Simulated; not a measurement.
Input file for the unnamed code:

Unnamed-code input:
```yaml
crystal:
  lattice:
    - [-3.0218, 3.0317, 4.1897]
    - [3.0218, -3.0317, 4.1897]
    - [3.0218, 3.0317, -4.1897]
  atoms:
    - { symbol: La, position: [0.991, 0.75, 0.741] }
    - { symbol: La, position: [0.509, 0.25, 0.759] }
    - { symbol: Hf, position: [0.25, 0.52027, 0.27027] }
    - { symbol: Hf, position: [0.75, 0.97973, 0.22973] }
    - { symbol: N, position: [0.9612, 0.7112, 0.25] }
    - { symbol: N, position: [0.5388, 0.7888, 0.75] }
    - { symbol: O, position: [0.42001, 0.75, 0.17001] }
    - { symbol: O, position: [0.07999, 0.25, 0.32999] }
    - { symbol: O, position: [0.95274, 0.20274, 0.75] }
    - { symbol: O, position: [0.54726, 0.29726, 0.25] }
kpoints:
  mp_grid: { grid: [6, 6, 6] }
hamiltonian:
  xc: r2scan
  pseudopotentials: { paw: { folder: ./paw }, kind: paw }
scf:
  occupations: { method: gaussian, width: 0.05 }
relax:
  f_tol: 0.02
  max_steps: 150
  cell: {}
output: { eigenvalues: true }
```

Output (shortened):

```
Relaxation: its limit of steps is 150 (relax.max_steps)
Pseudopotentials: kind: paw
Pseudopotential: La, paw, valence charge 11
Pseudopotential: Hf, paw, valence charge 26
Pseudopotential: N, paw, valence charge 5
Pseudopotential: O, paw, valence charge 6
Functional definition: r2SCAN
Crystal: 10 atoms, lattice volume = 153.531 Å³
Basis set: ecut = 500 eV, 3831 PW (Γ), exchange–correlation on 180×180×180 points (64 copies of the dense FFT grid, shifted against one another)
Bands: 65, of which v1, the nominal top of the filled ones, is band 54 counted from 1 (53 counted from 0)
Symmetry: 4 space group operations
Space group: I212121 (ITA 24), of the structure as read, at distance tolerance 5.4e-5 Å
k-points: 46 of 216 (time reversal used)
PAW frozen core: La, regenerated for the run's functional
PAW frozen core: Hf, regenerated for the run's functional
PAW frozen core: N, regenerated for the run's functional
PAW frozen core: O, regenerated for the run's functional
Initial density: superposition of atomic densities (chi_scale 0.1, normalization cell, long waves kept (reshape's long-wave potential 0.01 eV rms))
Initial wavefunctions: pseudopotential atomic-orbital guess
Eigensolver: davidson
Functional: x = r2scan, c = r2scan; τ floored in thin density (d = 2e-4 eV/Å³)
all-band conjugate gradients solve this SCF's bands
SCF 1 converged in 12 iterations: F = -47060.908644 eV  dr2 = 5.47e-9
relax step   1: F+E_penalty+E_count = -47060.90864398 eV  Δ(F+E_penalty+E_count) = +0.000e0 eV  max|allowed force component| = 6.377e-1 eV/Å  Δτ_max = 0.0000 Å  P = -14.542 GPa  Ω = 153.531 Å³  (12 SCF iters, dr2 threshold 1.00e-7 eV, accepted)
density extrapolation: transplant  |δρ|_rms = 5.531e-2 e/Å³  SAD shift = 3.499e-1 e/Å³
Crystal: 10 atoms, lattice volume = 133.939 Å³
Basis set: ecut = 500 eV, 3427 PW (Γ), exchange–correlation on 180×180×180 points (64 copies of the dense FFT grid, shifted against one another)
Initial density: handed on by an earlier stage of this run
Initial wavefunctions: those handed on with the density
SCF 2 converged in 9 iterations: F = -47061.765349 eV  dr2 = 3.33e-7
relax step   2: F+E_penalty+E_count = -47061.76534852 eV  Δ(F+E_penalty+E_count) = -8.567e-1 eV  max|allowed force component| = 4.867e-1 eV/Å  Δτ_max = 0.1148 Å  P = +8.541 GPa  Ω = 133.939 Å³  energy of the carried Pulay correction = +6.663e-3 eV  (9 SCF …
density extrapolation: transplant  |δρ|_rms = 5.959e-2 e/Å³  SAD shift = 1.296e-1 e/Å³
Crystal: 10 atoms, lattice volume = 139.001 Å³
Basis set: ecut = 500 eV, 3551 PW (Γ), exchange–correlation on 180×180×180 points (64 copies of the dense FFT grid, shifted against one another)
SCF 3 converged in 8 iterations: F = -47061.893389 eV  dr2 = 2.75e-7
relax step   3: F+E_penalty+E_count = -47061.89338873 eV  Δ(F+E_penalty+E_count) = -1.280e-1 eV  max|allowed force component| = 5.076e-1 eV/Å  Δτ_max = 0.0662 Å  P = -0.083 GPa  Ω = 139.001 Å³  energy of the carried Pulay correction = +4.856e-3 eV  (8 SCF …
density extrapolation: transplant  |δρ|_rms = 5.813e-2 e/Å³  SAD shift = 1.218e-1 e/Å³
Crystal: 10 atoms, lattice volume = 139.790 Å³
Basis set: ecut = 500 eV, 3583 PW (Γ), exchange–correlation on 180×180×180 points (64 copies of the dense FFT grid, shifted against one another)
SCF 4 converged in 7 iterations: F = -47061.925508 eV  dr2 = 6.59e-7
relax step   4: F+E_penalty+E_count = -47061.92550843 eV  Δ(F+E_penalty+E_count) = -3.212e-2 eV  max|allowed force component| = 3.355e-1 eV/Å  Δτ_max = 0.0832 Å  P = -0.975 GPa  Ω = 139.790 Å³  energy of the carried Pulay correction = +4.579e-3 eV  (7 SCF …
density extrapolation: transplant  |δρ|_rms = 5.775e-2 e/Å³  SAD shift = 4.966e-2 e/Å³
Crystal: 10 atoms, lattice volume = 139.030 Å³
SCF 5 converged in 6 iterations: F = -47061.948574 eV  dr2 = 9.20e-7
relax step   5: F+E_penalty+E_count = -47061.94857411 eV  Δ(F+E_penalty+E_count) = -2.307e-2 eV  max|allowed force component| = 2.765e-2 eV/Å  Δτ_max = 0.0417 Å  P = +0.086 GPa  Ω = 139.030 Å³  energy of the carried Pulay correction = +4.845e-3 eV  (6 SCF …
density extrapolation: transplant  |δρ|_rms = 5.803e-2 e/Å³  SAD shift = 1.195e-2 e/Å³
Crystal: 10 atoms, lattice volume = 139.119 Å³
SCF 6 converged in 5 iterations: F = -47061.948880 eV  dr2 = 1.52e-7
relax step   6: F+E_penalty+E_count = -47061.94888043 eV  Δ(F+E_penalty+E_count) = -3.063e-4 eV  max|allowed force component| = 2.725e-2 eV/Å  Δτ_max = 0.0060 Å  P = -0.016 GPa  Ω = 139.119 Å³  energy of the carried Pulay correction = +4.814e-3 eV  (5 SCF …
density extrapolation: transplant  |δρ|_rms = 5.801e-2 e/Å³  SAD shift = 7.237e-3 e/Å³
Crystal: 10 atoms, lattice volume = 139.123 Å³
SCF 7 converged in 5 iterations: F = -47061.948911 eV  dr2 = 1.77e-8
relax step   7: F+E_penalty+E_count = -47061.94891127 eV  Δ(F+E_penalty+E_count) = -3.084e-5 eV  max|allowed force component| = 7.201e-3 eV/Å  Δτ_max = 0.0012 Å  P = +0.000 GPa  Ω = 139.123 Å³  energy of the carried Pulay correction = +4.813e-3 eV  (5 SCF …
Crystal: 10 atoms, lattice volume = 139.123 Å³
Initial wavefunctions: pseudopotential atomic-orbital guess (no wavefunctions were taken with the density)
SCF 8 converged in 7 iterations: F = -47061.942894 eV  dr2 = 4.78e-11
relax step   8: F+E_penalty+E_count = -47061.94289387 eV  Δ(F+E_penalty+E_count) = +6.017e-3 eV  max|allowed force component| = 7.191e-3 eV/Å  Δτ_max = 0.0000 Å  P = +0.025 GPa  Ω = 139.123 Å³  stress off target by 3.76e-2 GPa  SCF on the basis re-selected at …
SCF converged after 7 iterations
Free energy (F): -47061.942894 eV
Harris-Foulkes:  -47061.942894 eV  (|F-HF|=4.37e-11)
Internal energy: -47061.942894 eV  (E = F + TS)
E sigma→0 (E₀):  -47061.942894 eV
Fermi energy:    14.367947 eV
--- Per-component energies (eV) ---
  E_band       = -124.099907
  E_kinetic    = 2124.673445
  E_local      = -17490.147220  (includes V_loc(G=0)·N_el)
  E_nonlocal   = 569.831911
  E_hartree    = 8278.998536
  E_xc         = -1181.480639
  E_vxc        = -1458.895929  (∫ρ·V_xc dr)
  E_paw        = -27243.814587  (= ΣΔE_a)
  E_vpaw       = -507.224172  (= ΣTr[D̂ρ^β])
  E_aug_tail   = 0.001318  (compensation charges beyond the density's cutoff)
  E_vtau       = 79.663804  (kinetic-family band-sum trace: ∫τ·v_τ [+ j·A + Jᵃ·Aᵃ] dr)
  E_ewald      = -12120.598318
  E_core_change = 0.592660  (= ΣΔE_core)
  E_smearing   =  0.000000  (= −TS)
  E_closure    =  0.000000  (closes the sum)
  Σ components = -47061.942894   (vs F -47061.942894, Δ=0.00e0)
--- Forces (eV/Å), atoms counted from 1 ---
  atom   1  La     0.00000000     0.00225219     0.00000000
  atom   2  La     0.00000000    -0.00225219     0.00000000
  atom   3  Hf    -0.00719065     0.00000000     0.00000000
  atom   4  Hf     0.00719065     0.00000000     0.00000000
  atom   5  N      0.00000000     0.00000000    -0.00071923
  atom   6  N      0.00000000     0.00000000     0.00071923
  atom   7  O      0.00000000     0.00099477     0.00000000
  atom   8  O      0.00000000    -0.00099477     0.00000000
  atom   9  O      0.00000000     0.00000000    -0.00046265
  atom  10  O      0.00000000     0.00000000     0.00046265
  max |Σ_I F_I| component: 1.52e-17 eV/Å
--- Stress (GPa, compression-positive) ---
        0.037591       0.000000       0.000000
        0.000000       0.027457       0.000000
        0.000000       0.000000       0.010084
  P = ⅓ Tr σ = 0.0250 GPa (0.250 kbar)
  The stress holds the Pulay correction. Without it, at fixed plane waves, as pw.x and ABINIT print it: P = -0.0360 GPa
  The stress includes an estimate of the error left by incomplete SCF convergence (largest component 0.0000 GPa).
--- Band table (eV; the first three rows and the last of 46) ---
  k-point 0: bands = ["-49.3644", "-49.3620", "-19.1632", "-19.0577", "-17.6376", "-17.5306", "-17.5052", "-17.4788", "-17.4380", "-17.3972", "-6.0904", "-5.6614", "-5.6529", "-5.2187", "-2.9751", "-2.8198", "-2.3994", "-2.3888", "-2.1833", "-2.1160", …
  k-point 1: bands = ["-49.3643", "-49.3622", "-19.1586", "-19.0659", "-17.6392", "-17.5241", "-17.4954", "-17.4698", "-17.4498", "-17.4041", "-6.1241", "-5.7260", "-5.6533", "-5.2056", "-3.0189", "-2.7914", "-2.4462", "-2.2455", "-2.1749", "-2.0302", …
  k-point 2: bands = ["-49.3639", "-49.3625", "-19.1490", "-19.0830", "-17.6425", "-17.5236", "-17.4855", "-17.4820", "-17.4288", "-17.4082", "-6.3038", "-5.7325", "-5.6101", "-5.2470", "-3.0718", "-2.7135", "-2.3848", "-2.2316", "-2.0647", "-1.8887", …
  k-point 45: bands = ["-49.3635", "-49.3630", "-19.1534", "-19.0866", "-17.6261", "-17.5385", "-17.4904", "-17.4819", "-17.4322", "-17.3901", "-6.1063", "-5.9504", "-5.7121", "-5.1478", "-3.4379", "-2.3779", "-2.3658", "-2.3100", "-2.2154", "-1.8260", …
  band table: 65 of 65 bands, residual norms ≤ 1.0e-3 eV
--- Relaxed structure (7 steps of the walk, 7 accepted, 1 SCFs on fresh bases) ---
  F+E_penalty+E_count = -47061.94289387 eV   max|allowed force component| = 7.191e-3 eV/Å   (the final SCF, on the basis selected at the relaxed cell)
to start a new deck from the relaxed geometry:
  cell:  # Å, volume = 139.1228 Å³
    - [-2.9318340557222147, 2.9279343609616664, 4.051703768013665]
    - [2.9318340557222147, -2.9279343609616664, 4.051703768013665]
    - [2.9318340557222147, 2.9279343609616664, -4.051703768013665]
  atoms:
    - { symbol: La, position: [0.9800961680977126, 0.75, 0.7300961680977127] }
    - { symbol: La, position: [0.5199038319022872, 0.24999999999999994, 0.7699038319022871] }
    - { symbol: Hf, position: [0.24999999999999994, 0.5155794959933903, 0.26557949599339026] }
    - { symbol: Hf, position: [0.7500000000000001, 0.9844205040066099, 0.23442050400660966] }
    - { symbol: N, position: [0.9387552990841455, 0.6887552990841456, 0.2499999999999999] }
    - { symbol: N, position: [0.5612447009158542, 0.8112447009158543, 0.75] }
    - { symbol: O, position: [0.39632379330505035, 0.75, 0.1463237933050504] }
    - { symbol: O, position: [0.10367620669494962, 0.25, 0.3536762066949496] }
    - { symbol: O, position: [0.9449687528068608, 0.19496875280686088, 0.7499999999999999] }
    - { symbol: O, position: [0.5550312471931391, 0.3050312471931392, 0.24999999999999997] }
```

Cost: about 22 core-minutes (a rough figure) on shared cores.

Space group I2_12_12_1. The start of the workflow was typed in or built on a structure type; neither database checked (COD, Materials Project) lists it. Whether it is the stable phase at ambient conditions was not checked. The cell was relaxed with r²SCAN under the symmetry of its start; whether a distortion lowers the energy is not shown. The run is not spin-polarised. Spin–orbit coupling is left out wherever it is not named.

Potentials: the earlier of the program's two PAW sets. The files were generated under PBE; for other functionals the program regenerates the frozen cores, and for LDA and PBEsol the local potential too.

The unnamed code is a plane-wave DFT program.
